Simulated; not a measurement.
Data:

SrTaNO$_{2}$:
```
CELL_PARAMETERS angstrom
      3.99905     0.00000     0.00000
      0.00000     4.05204     0.00000
      0.00000     0.00000     4.02786
ATOMIC_POSITIONS crystal
  Sr 0.00000 0.00000 0.02441
  Ta 0.50000 0.50000 0.51370
  N  0.50000 0.00000 0.48049
  O  0.00000 0.50000 0.48649
  O  0.50000 0.50000 0.99491
```

This is the PBEsol-relaxed structure. x, y and z are the axes in which the lattice vectors are written.

### Question
All from PBEsol (plane waves, PAW), unless another level is named. Estimate the hole effective mass.

### Answer
0.17, 0.66, 9.6 mₑ (principal values).

### Question
What about the smallest direct gap on the standard path?

### Answer
0.92 eV.

### Question
Give the formation energy from the elements (no fitted shifts).

### Answer
-2.41 eV/atom.

### Question
Give the conduction-band minimum.

### Answer
at Γ.

### Question
Predict the valence-band maximum.

### Answer
at Z (k = 0.000, 0.000, 0.500 in fractions of the reciprocal vectors).

Space group Pmm2. The workflow started from a Materials Project entry (that database holds measured and hypothetical structures alike); the Crystallography Open Database copy checked does not list it. With N and O taken as one species the cell has the higher symmetry P4mm, so it may be an ordered model of a mixed-site phase. Its standing as an ambient phase is unchecked. The cell was relaxed with PBEsol under the symmetry of its start. At this level the phase is dynamically unstable (imaginary phonons). The run is not spin-polarised. The references are the lowest solids computed at this level, not always the standard phases (solids in place of the gases). Scalar-relativistic: spin–orbit coupling is off unless named, which matters more the heavier the elements.

Potentials: the later of the program's two PAW sets.
